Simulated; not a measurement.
AcBr2 in the MoSi2-type structure

The computed numbers are results of PBE, scalar-relativistic (no spin polarisation) in a plane-wave PAW code at 600 eV, 12×12×12 k-mesh, Gaussian smearing of 0.05 eV; PAW files: the program's generated set soft_2.

```xyz
3
Lattice="-1.9315 1.9315 7.3227 1.9315 -1.9315 7.3227 1.9315 1.9315 -7.3227" Properties=species:S:1:pos:R:3 pbc="T T T"
Ac    0.0000    0.0000    0.0000
Br    0.0000    0.0000    5.5308
Br    0.0000    0.0000    9.1145
```

This is a trial structure made by placing the elements on a prototype's sites, so it needn't be the stable form.

The run above is the reference. The same cell was run again with other input settings; several of them aren't fit for production, so the rows show the settings' effect and aren't properties of the material.

| keys changed | outcome | ΔE (meV/atom) | P (GPa) | gap on the mesh (eV) | cell moment (μB) | largest force component (eV/Å) | SCF iterations | rough core-seconds | new warnings |
| --- | --- | --- | --- | --- | --- | --- | --- | --- | --- |
| none (reference) | converged | 0.0 | 0.0 | metal | – | 0.004 | – | – | – |
| hamiltonian.dispersion: "d3bjatm"; basis.ecutwfc: 600 → "350 eV"; hamiltonian.hubbard: {"sites": [{"species": "Ac", "l": "f", "u_eff": 1.0}], "double_counting": "fll"} | converged | – | -1.5 | metal | – | 0.067 | 11 | 30 | cutoff below recommended; filled band counts differ across k points |
| hamiltonian.hubbard: {"sites": [{"species": "Ac", "l": "f", "u_eff": 1.0}], "double_counting": "fll"} | converged | – | 0.4 | metal | – | 0.058 | 11 | 40 | filled band counts differ across k points |
| scf.occupations.width: 0.05 → null; scf.occupations.method: "gaussian" → "tetrahedron"; scf.mixing.algorithm: "anderson"; scf.mixing.beta: 0.1; scf.mixing.ndim: 4; scf.convergence.dr2_threshold: 0.0001 | converged | -1.2 | 0.0 | metal | – | 0.005 | 17 | 50 | band table not solved further; force scf threshold loose; stress scf threshold loose; tetrahedron derivatives may miss energy slope |
| basis.ecutrho_ratio: 5 → 4; scf.eigensolver.kind: "davidson"; basis.precision: "f64" | converged | -0.1 | 0.0 | metal | – | 0.004 | 10 | 40 | cutoff below recommended |
| scf.lower_state_search: "off" | converged | 0.0 | 0.0 | metal | – | 0.004 | 10 | 50 | – |

These changes also left energy (to 0.1 meV/atom), pressure, gap, moment and forces as in the reference: accuracy: "low" | kpoints.mp_grid.shift: [0.5, 0.5, 0.5].

ΔE is the energy with the smearing extrapolated to zero. It is left out where the change alters the Hamiltonian or the spin treatment. The varied runs start from atomic densities (corrected by the program's trained start where that serves), with the default search for lower states unless a row changes it.

**Question.** What happens with these changes: scf.occupations.width: 0.05 → 0.005; scf.occupations.method: "gaussian" → "methfessel_paxton"?

**Answer.** outcome converged, ΔE (meV/atom) 0.2, P (GPa) 0.0, gap on the mesh (eV) metal, largest force component (eV/Å) 0.004, SCF iterations 12, rough core-seconds 60.

**Question.** What happens with these changes: scf.occupations.method: "gaussian" → "cold"; scf.occupations.width: 0.05 → 0.15; hamiltonian.hubbard: {"sites": [{"species": "Ac", "l": "f", "u_eff": 3.0}], "double_counting": "fll"}?

**Answer.** outcome converged, P (GPa) 1.2, gap on the mesh (eV) metal, largest force component (eV/Å) 0.157, SCF iterations 9, rough core-seconds 60, new warnings filled band counts differ across k points.

The pair part of a dispersion correction pulls inward (a three-body part mostly pushes out), and in metals and ionic crystals with large ions it often overbinds.

Of the reference: For elements this heavy, spin–orbit coupling would shift levels and gaps; it isn't included here. The cell is a metal with an odd number of electrons, and spin polarisation wasn't tried. The structure is built of weakly bound layers, and this functional has no dispersion term, so their spacing and all that hangs on it (volume, the soft elastic constants, low modes, dielectric constants) are poorly given.

Hardware used for the timed runs behind this: 2 threads of Arm Neoverse V2. The hosts were shared, and the program was a development build.
